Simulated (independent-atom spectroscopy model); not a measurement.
## X-ray reflectivity of WSe₂ / IrO₂ / Al₂O₃

Model calculation of the specular X-ray reflectivity by Parratt recursion with Névot-Croce roughness and Henke factors; no beam divergence or background; θ is the grazing angle of incidence, not 2θ. Photon energy 6930.3 eV; layers from the top.

```
layer  density (g/cm³)  thickness (nm)  roughness of its top (nm)
 WSe₂             9.11            35.3                       0.88
 IrO₂            10.37             3.2                          1
Al₂O₃             3.95       substrate                       0.42
```

(θ (°), log₁₀ R): (0.080, -0.01), (0.110, -0.02), (0.140, -0.02), (0.170, -0.03), (0.200, -0.03), (0.230, -0.04), (0.260, -0.05), (0.290, -0.06), (0.320, -0.07), (0.350, -0.08), (0.380, -0.10), (0.410, -0.14), (0.440, -0.23), (0.470, -0.56), (0.500, -0.74), (0.530, -1.24), (0.560, -1.05), (0.590, -1.53), (0.620, -1.67), (0.650, -1.41), (0.680, -1.86), (0.710, -2.33), (0.740, -1.77), (0.770, -1.90), (0.800, -2.82), (0.830, -2.40), (0.860, -2.07), (0.890, -2.37), (0.920, -3.61), (0.950, -2.64), (0.980, -2.39), (1.010, -2.74), (1.040, -4.24), (1.070, -2.96), (1.100, -2.71), (1.130, -3.03), (1.160, -4.70), (1.190, -3.32), (1.220, -3.01), (1.250, -3.27)

The reflectivity stays below one half from 0.47° on. Away from its ends the grid shows 7 minima deeper than 0.02 in log₁₀ R, and log₁₀ R is -3.3 at 1.25°.
